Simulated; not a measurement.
**ZnS with Sb replacing S: gradients before and after relaxing the atoms**

Start: a supercell of ZnS (space group P6_3mc) built from a structure deposited in the COD (the entry's cell lengths or inner coordinates differ somewhat from later room-temperature determinations), with all atoms left at the host's positions.

```cif
data_Zn18SbS17
_symmetry_space_group_name_H-M 'P31m'
_symmetry_Int_Tables_number 157
_cell_length_a 6.6026
_cell_length_b 6.6026
_cell_length_c 18.6900
_cell_angle_alpha 90.000
_cell_angle_beta 90.000
_cell_angle_gamma 120.000
loop_
_atom_site_label
_atom_site_type_symbol
_atom_site_symmetry_multiplicity
_atom_site_Wyckoff_symbol
_atom_site_fract_x
_atom_site_fract_y
_atom_site_fract_z
Zn1 Zn 1 a 0.0000 0.0000 0.0000
Zn2 Zn 2 b 0.3333 0.6667 0.0000
Zn4 Zn 1 a 0.0000 0.0000 0.5000
Zn5 Zn 2 b 0.3333 0.6667 0.5000
Zn7 Zn 3 c 0.3333 0.3333 0.1667
Zn10 Zn 3 c 0.3333 0.0000 0.6667
Zn13 Zn 3 c 0.3333 0.0000 0.3333
Zn16 Zn 3 c 0.3333 0.3333 0.8333
Sb Sb 1 a 0.0000 0.0000 0.1250
S20 S 2 b 0.3333 0.6667 0.1250
S22 S 1 a 0.0000 0.0000 0.6250
S23 S 2 b 0.3333 0.6667 0.6250
S25 S 3 c 0.3333 0.3333 0.2917
S28 S 3 c 0.3333 0.0000 0.7917
S31 S 3 c 0.3333 0.0000 0.4583
S34 S 3 c 0.3333 0.3333 0.9583
```

One atom of each set is listed.

Computed with an electronic-structure code: DFT, PBE, plane waves and PAW, scalar-relativistic, 420 eV cutoff, Γ-centred 3×3×1 k-points, Fermi–Dirac smearing 0.01 eV, cell charge -1.

The largest force at the start is 1.8 eV/Å. Relaxing the ions at fixed cell moves them by 0.152 Å at most (atom 9, Zn) and 0.067 Å rms.

| site | moved (Å) | first shell before | first shell after | V_zz before (10²¹ V/m²) | η before |
| --- | --- | --- | --- | --- | --- |
| Zn1 | 0.111 | 3 S at 2.33 Å, 1 Sb at 2.34 Å | 3 S at 2.36 Å, 1 Sb at 2.49 Å | -6.12 | 0.00 |
| Zn2 | 0.014 | 4 S at 2.33–2.34 Å | 4 S at 2.31–2.35 Å | -1.03 | 0.00 |
| Zn7 | 0.152 | 3 S at 2.33–2.34 Å, 1 Sb at 2.33 Å | 3 S at 2.29–2.38 Å, 1 Sb at 2.47 Å | -5.87 | 0.35 |
| Zn13 | 0.036 | 4 S at 2.33–2.34 Å | 4 S at 2.30–2.36 Å | 1.35 | 0.30 |
| Zn16 | 0.038 | 4 S at 2.33–2.34 Å | 4 S at 2.28–2.34 Å | -1.32 | 0.10 |
| Sb | 0.042 | 4 Zn at 2.33–2.34 Å | 4 Zn at 2.47–2.49 Å | 4.98 | 0.00 |
| S20 | 0.008 | 4 Zn at 2.33–2.34 Å | 4 Zn at 2.29–2.31 Å | 3.53 | 0.00 |
| S25 | 0.100 | 4 Zn at 2.33–2.34 Å | 4 Zn at 2.30–2.38 Å | -1.79 | 0.05 |
| S28 | 0.052 | 4 Zn at 2.33–2.34 Å | 4 Zn at 2.30–2.34 Å | 0.41 | 0.49 |
| S34 | 0.094 | 4 Zn at 2.33–2.34 Å | 4 Zn at 2.28–2.36 Å | -1.50 | 0.98 |

**Question.** How do the gradients change?

**Answer.** 

```json
{"site": "Zn1", "V_zz after": "-4.34", "η after": "0.00", "change of V_zz": "+1.78"}
{"site": "Zn2", "V_zz after": "-1.68", "η after": "0.00", "change of V_zz": "-0.65"}
{"site": "Zn7", "V_zz after": "-4.05", "η after": "0.97", "change of V_zz": "+1.82"}
{"site": "Zn13", "V_zz after": "1.92", "η after": "0.02", "change of V_zz": "+0.57"}
{"site": "Zn16", "V_zz after": "-2.14", "η after": "0.44", "change of V_zz": "-0.82"}
{"site": "Sb", "V_zz after": "7.69", "η after": "0.00", "change of V_zz": "+2.71"}
{"site": "S20", "V_zz after": "4.30", "η after": "0.00", "change of V_zz": "+0.77"}
{"site": "S25", "V_zz after": "-2.57", "η after": "0.45", "change of V_zz": "-0.78"}
{"site": "S28", "V_zz after": "-0.40", "η after": "0.03", "change of V_zz": "–"}
{"site": "S34", "V_zz after": "1.92", "η after": "0.76", "change of V_zz": "–"}
```

The largest change of V_zz along a kept axis is on Sb, from 4.98 to 7.69. In per cent, |V_zz| changes by -31 to +63 on Zn, +54 on Sb, +22 to +44 on S (all sites that start above 0.5, bar those whose gradient vanishes or changes sign or whose main axis turns by over 40°). Where |V_zz| stays above 0.1 and the axes keep their order, η moves most on Zn7, from 0.35 to 0.97. On S34, S28 the largest principal value lies along another axis in the second run, so the two V_zz can't be compared directly. The table leaves out 6 of the 16 sites, with |V_zz| up to 1.56; their tensors move by 0.47 at most along any direction. The statements above cover all sites. The host's own positions weren't relaxed first, so part of the change far from the defect can be the host's relaxation.

The defect repeats with the cell of 36 atoms, so it feels its images: sites between two images don't show the values beside a lone defect, and zeros or small values of η there can come from the images' arrangement. S and Zn carry a gradient in the pure host already, so the values there aren't the defect's effect alone. A uniform background compensates the cell's charge. Without spin–orbit coupling (the program notes it for Sb) the gradients can shift by some per cent, and by up to a factor of two, as the program warns. With these PAW files V_zz is typically within 2 to 3 % of all-electron values, but misses above 10 % occur on Sb.
Before: With a gap of 0.5 eV on this mesh, small gradients can still move by 0.1 × 10²¹ V/m² or more as the k-mesh gets denser. The neighbours have not yet relaxed around the defect (largest force 1.8 eV/Å), so a real crystal will differ.
After: The relaxation keeps the site symmetry 3m of the start, so the impurity can move only along its axis; a start off the site could end lower. With a gap of 0.6 eV on this mesh, small gradients can still move by 0.1 × 10²¹ V/m² or more as the k-mesh gets denser.

Run times: of two timed runs behind this (inputs of 36 atoms), the shorter took 1.9 min of wall time and the longer 3.9 min, on one thread of Arm Neoverse V1. Launch command: `dft run input.yaml --threads 1 --pin off --max-ram 3072MiB --backend cpu --events-out ev --progress --plain --runs-dir out`. The machines were shared, so the times are rough. The program was a development build.
